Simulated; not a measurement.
CuSe, relaxation

Run with:

```bash
dft run input.yaml --threads 2 --pin off --max-ram 3584MiB --backend cpu --events-out ev --progress --plain --runs-dir out
```

Input:

```yaml
crystal:
  lattice:
    - [5.20846745, 0.0, 0.0]
    - [0.0, 5.20846745, 0.0]
    - [0.0, 0.0, 5.20846745]
  atoms:
    - { symbol: Se, position: [0.84, 0.84, 0.84] }
    - { symbol: Se, position: [0.66, 0.16, 0.34] }
    - { symbol: Se, position: [0.34, 0.66, 0.16] }
    - { symbol: Se, position: [0.16, 0.34, 0.66] }
    - { symbol: Cu, position: [0.14, 0.14, 0.14] }
    - { symbol: Cu, position: [0.36, 0.86, 0.64] }
    - { symbol: Cu, position: [0.64, 0.36, 0.86] }
    - { symbol: Cu, position: [0.86, 0.64, 0.36] }
  symmetry: { tolerance: 0.0003 }
kpoints:
  mp_grid: { grid: [7, 7, 7], shift: [0, 0, 0] }
magnetization:
  spin_polarized: false
scf:
  occupations: { method: fermi_dirac, width: 0.044 }
  lower_state_search: "off"
hamiltonian:
  pseudopotentials: { kind: paw }
  xc: r2scan
basis:
  ecutwfc: 500
  fft_grid_basis: typed
relax:
  max_steps: 60
  cell: { p_target: 0.0 }
  f_tol: 0.03
output:
  forces: true
  stress: true
  eigenvalues: true
  bader: true
  populations: true
  elf: true
  write_potential: true
  volumetric_format: npy
  dos:
    e_range: [-12, 8]
    de: 0.05
    projected: { site_lists: { Cu: [Cu], Se: [Se] } }
  write_density: true
checkpoint:
  read: saved_state
```

Origin of the cell: a known structure type with other elements, at an estimated volume, so it need not be a known compound.

The saved state is a converged single point of the same cell.

Steps («new basis» is an SCF on plane waves selected anew at the same cell):

```tsv
step	ΔF (meV/atom)	max force component (eV/Å)	P (GPa)	volume (Å³)	SCF iterations	step was
1	0.0	0.420	-4.98	141.30	8	accepted
2	-69.3	0.593	3.01	127.96	9	accepted
3	-184.9	0.524	10.16	121.04	10	accepted
4	-330.5	0.499	6.69	125.36	9	accepted
5	-418.7	0.334	-0.15	133.68	9	accepted
6	-458.0	0.171	0.37	132.44	9	accepted
7	-468.2	0.017	0.01	132.86	9	accepted
8	-467.9	0.017	-0.02	132.86	8	new basis
```

Step 1, with forces in eV/Å:

```xyz
8
Lattice="5.208 0.000 0.000 0.000 5.208 0.000 0.000 0.000 5.208" Properties=species:S:1:pos:R:3:forces:R:3 pbc="T T T" step=1
Se    4.375    4.375    4.375   -0.420   -0.420   -0.420
Se    3.438    0.833    1.771    0.420    0.420   -0.420
Se    1.771    3.438    0.833   -0.420    0.420    0.420
Se    0.833    1.771    3.438    0.420   -0.420    0.420
Cu    0.729    0.729    0.729    0.111    0.111    0.111
Cu    1.875    4.479    3.333   -0.111   -0.111    0.111
Cu    3.333    1.875    4.479    0.111   -0.111   -0.111
Cu    4.479    3.333    1.875   -0.111    0.111   -0.111
```

Step 2, with forces in eV/Å:

```xyz
8
Lattice="5.039 0.000 0.000 0.000 5.039 0.000 0.000 0.000 5.039" Properties=species:S:1:pos:R:3:forces:R:3 pbc="T T T" step=2
Se    4.182    4.182    4.182   -0.593   -0.593   -0.593
Se    3.377    0.857    1.663    0.593    0.593   -0.593
Se    1.663    3.377    0.857   -0.593    0.593    0.593
Se    0.857    1.663    3.377    0.593   -0.593    0.593
Cu    0.750    0.750    0.750    0.313    0.313    0.313
Cu    1.769    4.289    3.270   -0.313   -0.313    0.313
Cu    3.270    1.769    4.289    0.313   -0.313   -0.313
Cu    4.289    3.270    1.769   -0.313    0.313   -0.313
```

Step 3, with forces in eV/Å:

```xyz
8
Lattice="4.947 0.000 0.000 0.000 4.947 0.000 0.000 0.000 4.947" Properties=species:S:1:pos:R:3:forces:R:3 pbc="T T T" step=3
Se    3.999    3.999    3.999   -0.428   -0.428   -0.428
Se    3.422    0.948    1.525    0.428    0.428   -0.428
Se    1.525    3.422    0.948   -0.428    0.428    0.428
Se    0.948    1.525    3.422    0.428   -0.428    0.428
Cu    0.823    0.823    0.823    0.524    0.524    0.524
Cu    1.650    4.124    3.296   -0.524   -0.524    0.524
Cu    3.296    1.650    4.124    0.524   -0.524   -0.524
Cu    4.124    3.296    1.650   -0.524    0.524   -0.524
```

Step 4, with forces in eV/Å:

```xyz
8
Lattice="5.005 0.000 0.000 0.000 5.005 0.000 0.000 0.000 5.005" Properties=species:S:1:pos:R:3:forces:R:3 pbc="T T T" step=4
Se    3.939    3.939    3.939   -0.046   -0.046   -0.046
Se    3.568    1.066    1.437    0.046    0.046   -0.046
Se    1.437    3.568    1.066   -0.046    0.046    0.046
Se    1.066    1.437    3.568    0.046   -0.046    0.046
Cu    0.935    0.935    0.935    0.499    0.499    0.499
Cu    1.567    4.069    3.438   -0.499   -0.499    0.499
Cu    3.438    1.567    4.069    0.499   -0.499   -0.499
Cu    4.069    3.438    1.567   -0.499    0.499   -0.499
```

Step 5, with forces in eV/Å:

```xyz
8
Lattice="5.113 0.000 0.000 0.000 5.113 0.000 0.000 0.000 5.113" Properties=species:S:1:pos:R:3:forces:R:3 pbc="T T T" step=5
Se    3.944    3.944    3.944    0.032    0.032    0.032
Se    3.725    1.169    1.388   -0.032   -0.032    0.032
Se    1.388    3.725    1.169    0.032   -0.032   -0.032
Se    1.169    1.388    3.725   -0.032    0.032   -0.032
Cu    1.066    1.066    1.066    0.334    0.334    0.334
Cu    1.491    4.047    3.622   -0.334   -0.334    0.334
Cu    3.622    1.491    4.047    0.334   -0.334   -0.334
Cu    4.047    3.622    1.491   -0.334    0.334   -0.334
```

Step 6, with forces in eV/Å:

```xyz
8
Lattice="5.097 0.000 0.000 0.000 5.097 0.000 0.000 0.000 5.097" Properties=species:S:1:pos:R:3:forces:R:3 pbc="T T T" step=6
Se    3.876    3.876    3.876    0.055    0.055    0.055
Se    3.770    1.222    1.327   -0.055   -0.055    0.055
Se    1.327    3.770    1.222    0.055   -0.055   -0.055
Se    1.222    1.327    3.770   -0.055    0.055   -0.055
Cu    1.175    1.175    1.175    0.171    0.171    0.171
Cu    1.373    3.922    3.724   -0.171   -0.171    0.171
Cu    3.724    1.373    3.922    0.171   -0.171   -0.171
Cu    3.922    3.724    1.373   -0.171    0.171   -0.171
```

Step 7, with forces in eV/Å:

```xyz
8
Lattice="5.103 0.000 0.000 0.000 5.103 0.000 0.000 0.000 5.103" Properties=species:S:1:pos:R:3:forces:R:3 pbc="T T T" step=7
Se    3.837    3.837    3.837   -0.017   -0.017   -0.017
Se    3.817    1.266    1.286    0.017    0.017   -0.017
Se    1.286    3.817    1.266   -0.017    0.017    0.017
Se    1.266    1.286    3.817    0.017   -0.017    0.017
Cu    1.265    1.265    1.265    0.003    0.003    0.003
Cu    1.286    3.837    3.816   -0.003   -0.003    0.003
Cu    3.816    1.286    3.837    0.003   -0.003   -0.003
Cu    3.837    3.816    1.286   -0.003    0.003   -0.003
```

Step 8, with forces in eV/Å:

```xyz
8
Lattice="5.103 0.000 0.000 0.000 5.103 0.000 0.000 0.000 5.103" Properties=species:S:1:pos:R:3:forces:R:3 pbc="T T T" step=8
Se    3.837    3.837    3.837   -0.017   -0.017   -0.017
Se    3.817    1.266    1.286    0.017    0.017   -0.017
Se    1.286    3.817    1.266   -0.017    0.017    0.017
Se    1.266    1.286    3.817    0.017   -0.017    0.017
Cu    1.265    1.265    1.265    0.003    0.003    0.003
Cu    1.286    3.837    3.816   -0.003   -0.003    0.003
Cu    3.816    1.286    3.837    0.003   -0.003   -0.003
Cu    3.837    3.816    1.286   -0.003    0.003   -0.003
```

* Free energy lowered by: 467.9 meV/atom
* Volume change: -5.97 %
* Final pressure: -0.02 GPa
* Relaxation steps listed: 8

Caveats: no moments, though an odd count or open d shells may carry them; the relaxation held the start's symmetry, so the end may be a saddle point.

The run took 3 min on 2 threads of Intel(R) Xeon(R) 6975P-C (Granite Rapids), with other jobs on the host, peak memory 0.86 GiB, from a saved density.
